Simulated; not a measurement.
MgS (rock salt)

```
MgS
1.0
    0.00000     5.12917     5.12917
    2.56459     0.00000     2.56459
    2.56459     2.56459     0.00000
Mg S
2 2
Direct
  0.25000   0.50000   0.50000
  0.75000   0.50000   0.50000
  0.00000   0.00000   0.00000
  0.50000   0.00000   0.00000
```

A phonon eigenvector at L = (0.5, 0.0, 0.0) is frozen into this cell: atom i moves by Q times the vector below, so Q is the largest atomic displacement, in Å. The cell is held. It is one choice among 2 degenerate patterns. (q is in reciprocal vectors of the primitive cell; the cell shown is doubled to hold the pattern.)

| atom | x | y | z |
|---|---|---|---|
| S3 | 0.285 | -0.520 | 0.805 |
| S4 | -0.285 | 0.520 | -0.805 |

Atoms not listed stay in place.

Computed with LDA (plane waves to 420 eV, PAW, scalar-relativistic). k mesh 11×11×11 (Γ-centred), Fermi-Dirac smearing 0.05 eV. The energy includes the smearing's −TS. MgS was relaxed with its symmetry unable to fall. The relaxation of MgS began in Pnma and ended in this group. The zero of ΔE is the undisplaced structure.

```json
[
 {"Q (Å)": "-0.1000", "ΔE (meV/cell)": "41.0"},
 {"Q (Å)": "-0.0833", "ΔE (meV/cell)": "withheld"},
 {"Q (Å)": "-0.0667", "ΔE (meV/cell)": "18.1"},
 {"Q (Å)": "-0.0500", "ΔE (meV/cell)": "10.2"},
 {"Q (Å)": "-0.0333", "ΔE (meV/cell)": "4.5"},
 {"Q (Å)": "-0.0167", "ΔE (meV/cell)": "1.1"},
 {"Q (Å)": "0.0000", "ΔE (meV/cell)": "0.0"},
 {"Q (Å)": "0.0167", "ΔE (meV/cell)": "1.1"},
 {"Q (Å)": "0.0333", "ΔE (meV/cell)": "4.5"},
 {"Q (Å)": "0.0500", "ΔE (meV/cell)": "10.2"},
 {"Q (Å)": "0.0667", "ΔE (meV/cell)": "18.1"},
 {"Q (Å)": "0.0833", "ΔE (meV/cell)": "withheld"},
 {"Q (Å)": "0.1000", "ΔE (meV/cell)": "41.0"}
]
```

Question: Fit an even polynomial form (powers 2, 4) to the given rows and predict ΔE at Q = 0.0833.

Answer: Least squares on the 11 given rows: ΔE = (4053)·Q² + (4632)·Q⁴, in meV/cell with Q in Å; root-mean-square residual 0.02 meV/cell. At 0.0833 the fit gives 28.3 meV/cell; the calculation gives 28.4 meV/cell, so the two agree within the rounding of Q and ΔE. The quadratic term alone would give 28.1 meV/cell.

(For displaced atoms, the force is minus the slope of the energy, and its curvature is a force constant, which sets phonon frequencies.)
